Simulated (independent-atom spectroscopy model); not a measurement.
# Angle-resolved photoemission from 0.73 nm La₂O₃ on SrTiO₃

Model calculation of the angle-resolved photoelectron peak ratio of a uniform film on a substrate, with effective attenuation lengths from TPP-2M inelastic mean free paths (nominal band gaps) corrected for elastic scattering by the single-scattering albedo, Dirac-Hartree-Slater cross sections, magic-angle geometry in the dipole approximation. Angles are from the surface normal. Film La₂O₃ (5.73 g/cm³) on SrTiO₃ (5.12 g/cm³), photon energy 1253.6 eV, peaks La 3d5/2 (film) and Ti 2p3/2 (substrate).

Attenuation lengths: 0.838 nm for the film peak in the film, 1.37 nm for the substrate peak in the film and 1.37 nm in the substrate.

The ratio is R = R∞·[1 − exp(−d/(L_f cos θ))]/exp(−d/(L_s cos θ)), with L_f and L_s the first two lengths and R∞ = 3.984 the ratio of the bulk signals, which holds the third.

```tsv
emission angle (°)	film/substrate ratio
0	3.95
10	4.02
20	4.25
30	4.68
40	5.43
45	6.00
50	6.78
55	7.89
```
